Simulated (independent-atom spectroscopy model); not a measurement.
Simulated ion backscattering from a thin film (Rutherford cross sections with L'Ecuyer screening, mean atomic weights, no energy loss or resonances); ideal resolution, and atoms about as light as the ion give no peak. Conditions: 2 MeV ⁴He ions, scattering angle 150°.

Q: Which composition gives this spectrum?

| energy (keV) | relative intensity |
| --- | --- |
| 1552 | 47.4 |
| 1829 | 100.0 |

In this model the signal per atom, relative to the largest, is 0.158 for the peak at 1552, 1.00 for the peak at 1829.

A. Er₄Co₃
B. ErCo₅
C. Er₃Co
D. ErCo₃

A: D. Assignments: 1552 Co, 1829 Er. Intensity over signal per atom gives Co 47.4/0.158 ≈ 300, Er 100.0/1.00 ≈ 100, in the ratio 3 : 1.
